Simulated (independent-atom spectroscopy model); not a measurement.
Neutron scattering length density of CsAsH₂O₄

Material: CsAsH₂O₄, density 3.615 g/cm³ (from a cell in the Crystallography Open Database). Calculated from tabulated bound coherent scattering lengths (real part) and cross sections, with absorption scaled as 1/v; nuclear scattering only.

Input settings:

```yaml
task: "neutron"
elements: ["Cs", "As", "H", "O"]
counts: [1, 1, 2, 4]
density: 3.615   # g/cm^3
wavelength: 0.5   # A
hydrogen: "deuterium"
```

Wavelength 0.5 Å, hydrogen as deuterium at the same cell volume (the density given is that of the natural compound).

* Scattering length density: 3.86 × 10⁻⁶ Å⁻²
* Critical q: 0.0139 Å⁻¹
* Absorption coefficient: 0.0741 cm⁻¹
* Incoherent coefficient: 0.0347 cm⁻¹
* N × coherent cross section (no crystal structure): 0.296 cm⁻¹
* 1/e length, absorption and incoherent: 91.9 mm
* X-ray scattering length density at Cu Kα (rₑNΣf₁, Henke): 27.0 × 10⁻⁶ Å⁻²
